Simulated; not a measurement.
**Energy landscape of GaCuSe₂**

6 relaxations of GaCuSe2 ended in 5 distinct structures. Calculation: PBEsol (plane waves to 420 eV, PAW, scalar-relativistic).

```tsv
#	space group	Pearson	type	E − E(lowest) (eV/atom)	V (Å³/atom)	gap (eV, no SOC)	coordination	runs ending here
1	I-42d	tI16	chalcopyrite type	0.000	21.48	0.12	Cu 4 (tetrahedral), Ga 4 (tetrahedral), Se 4 (tetrahedral)	2
2	P1	aP8	–	0.28	23.11	0.00	–	1
3	P4₂/nmc	tP8	–	0.40	17.90	0.00	–	1
4	P4₂/mmc	tP8	–	0.46	20.84	0.00	–	1
5	P6/mmm	hP8	–	0.81	24.57	0.00	–	1
```

Coordination numbers (neighbours up to the widest gap in distance over summed covalent radii, below 1.35; n+m marks a second, longer set; metal–metal contacts left out). I-42d, tI16, chalcopyrite type is the lowest among the structures calculated here.

Space group I-42d (No. 122); a = b = 5.5714 Å, c = 11.0723 Å, α = β = γ = 90.00°

| atom | site | symmetry | x | y | z |
|---|---|---|---|---|---|
| Cu | 4a | -4.. | 0.0000 | 0.0000 | 0.0000 |
| Ga | 4b | -4.. | 0.0000 | 0.0000 | 0.5000 |
| Se | 8d | .2. | 0.2500 | 0.2582 | 0.3750 |
(The calculation used a cell of 8 atoms; values per cell refer to that cell.)

Probably no minimum, since a slightly shaken restart fell lower: P6/mmm, hP8 (by 0.53 eV/atom, to P1). Each run could gain symmetry but not lose that of its start, so entries can be saddle points. From databases, or of a type measured for this composition: I-42d, tI16, chalcopyrite type; the others are generated cells (placed on structure types, drawn at random, substituted or restacked) that were not matched to a known phase here. Static energies at zero pressure. No spin polarisation in the result.
